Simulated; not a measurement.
A starting guess for AlO:

```
CELL_PARAMETERS angstrom
      3.35004     0.00000     0.00000
     -1.67502     2.90122     0.00000
      0.00000     0.00000    14.46860
ATOMIC_POSITIONS crystal
  Al 0.33333 0.66667 0.17100
  Al 0.66667 0.33333 0.67100
  Al 0.66667 0.33333 0.82900
  Al 0.33333 0.66667 0.32900
  O  0.33333 0.66667 0.60160
  O  0.66667 0.33333 0.10160
  O  0.66667 0.33333 0.39840
  O  0.33333 0.66667 0.89840
```

### Question
What pressure and largest force component does plane-wave PAW r²SCAN+D4 find here?

### Answer
-22.1 GPa and 7.52 eV/Å.

### Question
Cell and atoms are relaxed under the start's symmetry. What changes?

### Answer
The volume shrinks by 31.3 % and the energy changes by -1173 meV/atom; space group P6_3/mmc. Structure at the end of this first relaxation, on a coarse k-mesh:
```
CELL_PARAMETERS angstrom
      2.94764     0.00000     0.00000
     -1.47382     2.55273     0.00000
      0.00000     0.00000    12.84794
ATOMIC_POSITIONS crystal
  Al 0.33333 0.66667 0.14844
  Al 0.66667 0.33333 0.64844
  Al 0.66667 0.33333 0.85156
  Al 0.33333 0.66667 0.35156
  O  0.33333 0.66667 0.59895
  O  0.66667 0.33333 0.09895
  O  0.66667 0.33333 0.40105
  O  0.33333 0.66667 0.90105
```

A made-up cell: these elements were put on the sites of a structure type; neither database checked (COD, Materials Project) lists it. Whether it is the stable phase at ambient conditions was not checked. Symmetry was held in the r²SCAN+D4 relaxation; whether a distortion lowers the energy is not shown.

Potentials: the earlier of the program's two PAW sets. The files were generated under PBE; for other functionals the program regenerates the frozen cores, and for LDA and PBEsol the local potential too.
